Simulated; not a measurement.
A starting guess for Zr$_{2}$C:

```xyz
6
Lattice="4.5481 0.0000 0.0000 0.0000 4.5481 0.0000 0.0000 0.0000 6.9397" Properties=species:S:1:pos:R:3 pbc="T T T"
Zr     0.0000     0.0000     0.0000
Zr     2.2740     2.2740     0.0000
Zr     2.2740     0.0000     1.8737
Zr     0.0000     2.2740     5.0660
C      2.2740     0.0000     4.8578
C      0.0000     2.2740     2.0819
```

What pressure and largest force component does DFT-r²SCAN with PAW potentials find here?

-14.1 GPa and 5.28 eV/Å.

Cell and atoms are relaxed under the start's symmetry. What changes?

The volume shrinks by 35.7 % and the energy changes by -1822 meV/atom; space group P4/nmm. Structure at the end of this first relaxation, on a coarse k-mesh:
```xyz
6
Lattice="3.6304 0.0000 0.0000 0.0000 3.6304 0.0000 0.0000 0.0000 6.9991" Properties=species:S:1:pos:R:3 pbc="T T T"
Zr     0.0000     0.0000     0.0000
Zr     1.8152     1.8152     0.0000
Zr     1.8152     0.0000     2.5894
Zr     0.0000     1.8152     4.4097
C      1.8152     0.0000     5.0945
C      0.0000     1.8152     1.9046
```

The cell is a constructed one: a structure type filled with these elements; neither database checked (COD, Materials Project) lists it. Whether it is the stable phase at ambient conditions was not checked. The cell was relaxed with r²SCAN under the symmetry of its start; whether a distortion lowers the energy is not shown. The run is not spin-polarised.

Potentials: the earlier of the program's two PAW sets. The files were generated under PBE; for other functionals the program regenerates the frozen cores, and for LDA and PBEsol the local potential too.
